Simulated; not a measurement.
ZnGeN2:
```xyz
16
Lattice="5.3951 0.0000 0.0000 0.0000 6.3405 0.0000 0.0000 0.0000 5.1392" Properties=species:S:1:pos:R:3 pbc="T T T"
N      0.3663     0.7088     1.8512
N      5.0288     5.6317     4.4208
N      2.3313     3.8790     4.4208
N      3.0638     2.4615     1.8512
Zn     0.4528     3.9609     5.1387
Zn     4.9423     2.3796     2.5690
Zn     2.2447     0.7907     2.5690
Zn     3.1504     5.5498     5.1387
Ge     0.4196     0.7952     5.1391
Ge     4.9755     5.5453     2.5694
Ge     2.2779     3.9654     2.5694
Ge     3.1172     2.3750     5.1391
N      0.5186     4.0485     2.0040
N      4.8765     2.2920     4.5736
N      2.1790     0.8782     4.5736
N      3.2161     5.4623     2.0040
```

Relaxed with LDA. Special points in fractions of this cell's reciprocal vectors: Γ (0.000, 0.000, 0.000); X (0.500, 0.000, 0.000); S (0.500, 0.500, 0.000); Y (0.000, 0.500, 0.000); Z (0.000, 0.000, 0.500); U (0.500, 0.000, 0.500); R (0.500, 0.500, 0.500); T (0.000, 0.500, 0.500).

Question: List the band energies nearest the valence-band maximum at these points for the unnamed program at the LDA level (PAW).

Answer: In eV from the valence-band maximum; about four levels below and three above (degenerate sets whole), none deeper than 8.9 eV; points with the same levels are listed once.

```
k                    below                above
-  -----------------------  -------------------
Γ   -0.56 -0.10 -0.05 0.00       2.06 4.33 4.99
X  -0.60 -0.60 -0.29 -0.29  4.25 4.25 4.77 4.77
S  -0.79 -0.79 -0.78 -0.78  4.91 4.91 5.25 5.25
Y  -0.66 -0.66 -0.43 -0.43  4.02 4.02 5.05 5.05
Z  -0.46 -0.46 -0.40 -0.40  4.14 4.14 4.33 4.33
U  -0.82 -0.82 -0.82 -0.82  4.29 4.29 4.29 4.29
R  -1.09 -1.09 -0.92 -0.92  4.90 4.90 5.14 5.14
T  -1.00 -1.00 -0.58 -0.58  4.98 4.98 5.32 5.32
```

Space group Pna2_1. The LDA relaxation kept the symmetry of its start. Spin–orbit coupling is left out wherever it is not named.

Potentials: the later of the program's two PAW sets.
